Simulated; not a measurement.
CaCu5:
```cif
data_CaCu5
_chemical_formula_sum 'Ca1 Cu5'
_space_group_name_H-M_alt 'P6/mmm'
_space_group_IT_number 191
_space_group_name_Hall '-P 6 2'
_cell_length_a 5.12381
_cell_length_b 5.12381
_cell_length_c 4.04616
_cell_angle_alpha 90.000
_cell_angle_beta 90.000
_cell_angle_gamma 120.000
loop_
_atom_site_label
_atom_site_type_symbol
_atom_site_symmetry_multiplicity
_atom_site_Wyckoff_symbol
_atom_site_fract_x
_atom_site_fract_y
_atom_site_fract_z
_atom_site_occupancy
Ca1 Ca 1 a 0.00000 0.00000 0.00000 1
Cu1 Cu 2 c 0.33333 0.66667 0.00000 1
Cu2 Cu 3 g 0.50000 0.50000 0.50000 1
```

Relaxed at zero pressure with plane-wave PAW PBE.

**Question.** The volume is raised by 3 % and shape and atoms relax at that volume. What pressure results, and how do the axes share the change?

**Answer.** -2.5 GPa; a 1.2 %, b 1.2 %, c 0.7 %; the energy rises by 4 meV/atom.

**Question.** Give the new structure.

**Answer.** 
Space group P6/mmm (No. 191); a = 5.1828 Å, b = 5.1828 Å, c = 4.0732 Å, α = 90.00°, β = 90.00°, γ = 120.00°

| atom | site | symmetry | x | y | z |
|---|---|---|---|---|---|
| Ca | 1a | 6/mmm | 0.0000 | 0.0000 | 0.0000 |
| Cu | 2c | -6m2 | 0.3333 | 0.6667 | 0.0000 |
| Cu | 3g | mmm | 0.5000 | 0.5000 | 0.5000 |

The phase is kept; no other phase was compared at this pressure.

The workflow started from a Materials Project entry (that database holds measured and hypothetical structures alike); the Crystallography Open Database copy checked does not list it. Its standing as an ambient phase is unchecked. The PBE relaxation kept the symmetry of its start; of distortions, only those at the zone centre were tested. No spin polarisation was allowed. Axis ratios of metals converge slowly with the k-mesh, so a and c are less sure than the volume.

Potentials: the later of the program's two PAW sets.
